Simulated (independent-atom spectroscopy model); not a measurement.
Simulated: specular X-ray reflectivity by Parratt recursion with Névot-Croce roughness and Henke factors; no beam divergence or background; θ is the grazing angle of incidence, not 2θ. Photon energy 6930.3 eV (λ = 1.7890 Å).

**Question.** A film of C lies on MgO (density 3.58 g/cm³, roughness 0.33 nm). What thickness, density and surface roughness give this curve?

| θ (°) | log₁₀ R |
| --- | --- |
| 0.1 | 0.00 |
| 0.15 | 0.00 |
| 0.2 | 0.00 |
| 0.25 | -0.01 |
| 0.3 | -0.09 |
| 0.35 | -0.85 |
| 0.4 | -3.39 |
| 0.45 | -1.77 |
| 0.5 | -1.79 |
| 0.55 | -2.52 |
| 0.6 | -3.26 |
| 0.65 | -2.46 |
| 0.7 | -2.54 |
| 0.75 | -3.27 |
| 0.8 | -3.68 |
| 0.85 | -2.98 |
| 0.9 | -3.03 |
| 0.95 | -3.69 |
| 1 | -4.18 |
| 1.05 | -3.42 |
| 1.1 | -3.41 |
| 1.15 | -3.97 |
| 1.2 | -4.69 |
| 1.25 | -3.81 |
| 1.3 | -3.73 |
| 1.35 | -4.18 |
| 1.4 | -5.17 |
| 1.45 | -4.19 |
| 1.5 | -4.01 |
| 1.55 | -4.36 |
| 1.6 | -5.47 |
| 1.65 | -4.56 |
| 1.7 | -4.28 |
| 1.75 | -4.53 |
| 1.8 | -5.52 |
| 1.85 | -4.94 |
| 1.9 | -4.55 |
| 1.95 | -4.69 |
| 2 | -5.50 |
| 2.05 | -5.34 |
| 2.1 | -4.81 |
| 2.15 | -4.86 |
| 2.2 | -5.49 |
| 2.25 | -5.79 |
| 2.3 | -5.09 |
| 2.35 | -5.04 |
| 2.4 | -5.52 |
| 2.45 | -6.24 |
| 2.5 | -5.38 |
| 2.55 | -5.23 |
| 2.6 | -5.59 |
| 2.65 | -6.57 |
| 2.7 | -5.69 |
| 2.75 | -5.43 |
| 2.8 | -5.68 |
| 2.85 | -6.61 |
| 2.9 | -6.03 |
| 2.95 | -5.65 |
| 3 | -5.79 |
| 3.05 | -6.55 |

**Answer.** The curve was made with thickness 24.3 nm, density 2.18 g/cm³ and roughness 0.31 nm. In a fit the fringe spacing fixes the thickness, the fringe contrast the density (the film is lighter than the substrate, whose critical angle can dominate), and the decay at high angle the roughness. Three successive clear minima on this grid, from 2.45° to 2.85°, give λ/(2Δsin θ) ≈ 26 nm without a refraction correction.
